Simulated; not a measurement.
RbCdF₃:
```
RbCdF3
1.0
    4.41095     0.00000     0.00000
    0.00000     4.41095     0.00000
    0.00000     0.00000     4.41095
Rb Cd F
1 1 3
Cartesian
  0.00000   0.00000   0.00000
  2.20547   2.20547   2.20547
  0.00000   2.20547   2.20547
  2.20547   0.00000   2.20547
  2.20547   2.20547   0.00000
```

Relaxed with PBEsol. Special points in fractions of this cell's reciprocal vectors: Γ (0.000, 0.000, 0.000); X (0.000, 0.500, 0.000); M (0.500, 0.500, 0.000); R (0.500, 0.500, 0.500).

**Question.** List the band energies nearest the valence-band maximum at these points for DFT-PBEsol with PAW potentials.

**Answer.** In eV from the valence-band maximum; about four levels below and three above (degenerate sets whole), none deeper than 8.9 eV; points with the same levels are listed once.

| k | below | above |
|---|---|---|
| Γ | -1.74 -1.74 -1.74 -1.60 -1.60 -1.60 | 3.05 8.04 8.04 |
| X | -1.75 -1.75 -1.71 -1.50 -1.50 | 5.63 7.10 8.87 |
| M | -1.61 -1.61 -1.33 0.00 | 6.75 9.05 9.05 |
| R | -1.32 -1.32 -1.32 0.00 0.00 | 7.49 7.49 7.49 |

Space group Pm-3m (cubic perovskite). The first step of the workflow began from a Materials Project structure, measured or hypothetical; the Crystallography Open Database copy checked does not list it. Whether it is the stable phase at ambient conditions was not checked. The PBEsol relaxation kept the symmetry of its start; whether a distortion lowers the energy is not shown. Spin–orbit coupling is left out wherever it is not named.

Potentials: the later of the program's two PAW sets.
